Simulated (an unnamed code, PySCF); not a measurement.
### Question
Find candidates with highest occupied level -8.2 to -6.1 eV (PBE/def2-TZVPD, PySCF); atomisation energy 540 to 720 kcal/mol (CCSD(T)/CBS(cc-pV(Q+d)Z,cc-pV(5+d)Z) + [CCSDT(Q) - CCSD(T)]/cc-pV(D+d)Z + core + X2C, the unnamed code).

### Answer
Several could match; the one computed here: 

```json
[
 {"substance": "C2H4Si (SMILES C#C[SiH3])", "highest occupied level": "-7.12 eV", "atomisation energy": "623.8 kcal/mol", "conditions": "gas phase, geometry TPSSh-D3(BJ)/def2-TZVP; electronic, to ground-state atoms. No spin-orbit coupling"}
]
```

Stability and synthesis are not judged here.
